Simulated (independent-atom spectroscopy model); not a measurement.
**X-ray reflectivity of BaTiO₃ / SiC**

Simulated: specular X-ray reflectivity by Parratt recursion with Névot-Croce roughness and Henke factors; no beam divergence or background; θ is the grazing angle of incidence, not 2θ. Photon energy 17479.3 eV; layers from the top.

| layer | density (g/cm³) | thickness (nm) | roughness of its top (nm) |
| --- | --- | --- | --- |
| BaTiO₃ | 5.73 | 4.46 | 0.19 |
| SiC | 3.21 | substrate | 0.62 |

(θ (°), log₁₀ R): (0.100, -0.02), (0.150, -0.77), (0.200, -1.26), (0.250, -1.66), (0.300, -2.06), (0.350, -2.48), (0.400, -2.93), (0.450, -3.32), (0.500, -3.53), (0.550, -3.58), (0.600, -3.60), (0.650, -3.68), (0.700, -3.80), (0.750, -3.97), (0.800, -4.17), (0.850, -4.36), (0.900, -4.51), (0.950, -4.61), (1.000, -4.67), (1.050, -4.73), (1.100, -4.81), (1.150, -4.90), (1.200, -5.00), (1.250, -5.11), (1.300, -5.21), (1.350, -5.31), (1.400, -5.39), (1.450, -5.46), (1.500, -5.54), (1.550, -5.61), (1.600, -5.69), (1.650, -5.77), (1.700, -5.85), (1.750, -5.93), (1.800, -6.01), (1.850, -6.08), (1.900, -6.16), (1.950, -6.23), (2.000, -6.30), (2.050, -6.38)

The reflectivity stays below one half from 0.15° on. Away from its ends the grid shows no minima deeper than 0.02 in log₁₀ R, and log₁₀ R is -6.4 at 2.05°.
